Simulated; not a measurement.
MnGe:
```
CELL_PARAMETERS angstrom
      4.80199     0.00000     0.00000
      0.00000     4.80199     0.00000
      0.00000     0.00000     4.80199
ATOMIC_POSITIONS crystal
  Mn 0.63804 0.13804 0.36196
  Mn 0.86196 0.86196 0.86196
  Mn 0.13804 0.36196 0.63804
  Mn 0.36196 0.63804 0.13804
  Ge 0.34231 0.84231 0.65769
  Ge 0.15769 0.15769 0.15769
  Ge 0.84231 0.65769 0.34231
  Ge 0.65769 0.34231 0.84231
```
The run started spin-polarised and ended ferromagnetic.

Relaxed with r²SCAN. Special points in fractions of this cell's reciprocal vectors: Γ (0.000, 0.000, 0.000); X (0.000, 0.500, 0.000); M (0.500, 0.500, 0.000); R (0.500, 0.500, 0.500); X1 (0.500, 0.000, 0.000).

Task: List the band energies nearest the Fermi level at these points for r²SCAN (plane waves, PAW).

Result: In eV from the Fermi level; about four levels below and three above (degenerate sets whole), none deeper than 8.9 eV; points with the same levels are listed once.

```tsv
k	below	above
Γ ↑	-1.58 -1.58 -1.58 -1.00 -1.00 -1.00	1.24 1.24 1.24
X ↑	-1.47 -1.47 -1.33 -1.33	0.26 0.26 0.37 0.37
M ↑	-0.68 -0.68 -0.43 -0.43	0.83 0.83 1.69 1.69
R ↑	-1.11 -1.11 -1.11 -1.11	3.95 3.95 3.95 3.95
Γ ↓	-0.93 -0.93 -0.93 -0.78 -0.78 -0.78	1.76 1.76 1.76
X ↓	-0.85 -0.85 -0.29 -0.29	0.85 0.85 1.77 1.77
M ↓	-1.08 -1.08 0.00 0.00	0.46 0.46 0.88 0.88
R ↓	-0.95 -0.95 -0.95 -0.95	1.17 1.17 1.17 1.17
```

Space group P2_13. The workflow started from a Materials Project entry (that database holds measured and hypothetical structures alike); the Crystallography Open Database copy checked does not list it. Whether it is the stable phase at ambient conditions was not checked. The cell was relaxed with r²SCAN under the symmetry of its start; its stability against distortions is not shown here. Spin order of the final state: ferromagnetic, chosen from 5 collinear starts compared on coarse meshes (ties went to the first, and starts can fall back to one state), not a proven ground state. Other orbital occupations within this spin state were not tried. For itinerant 3d metals, meta-GGAs of the SCAN family and hybrids are commonly reported to give too large moments. Scalar-relativistic: spin–orbit coupling is off unless named, which matters more the heavier the elements.

Potentials: the later of the program's two PAW sets.
